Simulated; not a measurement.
KNbO3:
```cif
data_KNbO3
_chemical_formula_sum 'Nb1 K1 O3'
_space_group_name_H-M_alt 'P 1'
_space_group_IT_number 1
_cell_length_a 3.99298
_cell_length_b 3.99298
_cell_length_c 4.22135
_cell_angle_alpha 90.000
_cell_angle_beta 90.000
_cell_angle_gamma 90.000
loop_
_space_group_symop_operation_xyz
  'x, y, z'
loop_
_atom_site_label
_atom_site_type_symbol
_atom_site_fract_x
_atom_site_fract_y
_atom_site_fract_z
_atom_site_occupancy
Nb1 Nb 0.50000 0.50000 0.45851 1
K1 K 0.00000 0.00000 0.94088 1
O1 O 0.50000 0.50000 0.89297 1
O2 O 0.50000 0.00000 0.40682 1
O3 O 0.00000 0.50000 0.40682 1
```

Relaxed with PBE.

Problem. Which orbitals make up the states near the band edges at the PBE level (PAW)?

Solution. Top 1 eV of the valence band: O 2p 98 %. Bottom 1 eV of the conduction band: Nb 4d 86 %, O 2p 13 %. Projections are on Löwdin-orthogonalised atomic valence shells; empty p or d shells of many metals are not among them.

Problem. Tabulate the density of states.

Solution. States/eV per cell of 5 atoms, in 0.25 eV bins, energy from the valence-band maximum.

```
E (eV)  total  O 2p  Nb 4d  O 2s
------  -----  ----  -----  ----
-7.89    0.00  0.00   0.00  0.00
-7.64    0.00  0.00   0.00  0.00
-7.39    0.00  0.00   0.00  0.00
-7.14    0.00  0.00   0.00  0.00
-6.89    0.00  0.00   0.00  0.00
-6.64    0.00  0.00   0.00  0.00
-6.39    0.00  0.00   0.00  0.00
-6.14    0.00  0.00   0.00  0.00
-5.89    0.00  0.00   0.00  0.00
-5.64    0.00  0.00   0.00  0.00
-5.39    0.00  0.00   0.00  0.00
-5.14    1.34  0.82   0.46  0.01
-4.89    2.71  1.71   0.83  0.02
-4.64    2.47  1.62   0.67  0.03
-4.39    2.04  1.38   0.50  0.03
-4.14    3.01  2.03   0.76  0.04
-3.89    3.51  2.37   0.92  0.04
-3.64    3.81  2.61   0.97  0.04
-3.39    4.23  2.96   1.05  0.04
-3.14    5.28  3.75   1.29  0.04
-2.89    4.78  3.53   1.06  0.03
-2.64    4.17  3.25   0.73  0.03
-2.39    3.22  2.66   0.40  0.02
-2.14    3.40  2.94   0.30  0.02
-1.89    2.05  1.81   0.13  0.02
-1.64    2.87  2.58   0.11  0.03
-1.39    7.29  6.81   0.19  0.05
-1.14    5.87  5.57   0.12  0.02
-0.89    4.61  4.45   0.05  0.01
-0.64    2.99  2.93   0.02  0.00
-0.39    1.60  1.57   0.00  0.00
-0.14    0.75  0.74   0.00  0.00
0.11     0.00  0.00   0.00  0.00
0.36     0.00  0.00   0.00  0.00
0.61     0.00  0.00   0.00  0.00
0.86     0.00  0.00   0.00  0.00
1.11     0.00  0.00   0.00  0.00
1.36     0.00  0.00   0.00  0.00
1.61     0.03  0.00   0.03  0.00
1.86     0.24  0.02   0.22  0.00
2.11     0.27  0.03   0.24  0.00
2.36     0.36  0.06   0.29  0.00
2.61     0.91  0.17   0.71  0.01
2.86     1.74  0.34   1.33  0.02
3.11     1.83  0.40   1.34  0.02
3.36     2.03  0.49   1.44  0.02
3.61     2.44  0.63   1.67  0.02
3.86     3.48  0.97   2.31  0.03
4.11     4.29  1.27   2.76  0.03
4.36     2.99  0.91   1.82  0.02
4.61     2.06  0.64   1.19  0.01
4.86     1.18  0.38   0.66  0.00
5.11     0.17  0.06   0.09  0.00
5.36     0.08  0.01   0.05  0.01
5.61     0.84  0.09   0.54  0.13
5.86     1.24  0.16   0.78  0.19
6.11     0.90  0.13   0.56  0.13
6.36     0.98  0.14   0.59  0.15
```

Space group P4mm. This is a known high-temperature phase of the composition, computed here at zero pressure and temperature. Symmetry was held in the PBE relaxation; whether a distortion lowers the energy is not shown. No spin polarisation was allowed. Spin–orbit coupling is left out wherever it is not named.

Potentials: the later of the program's two PAW sets.
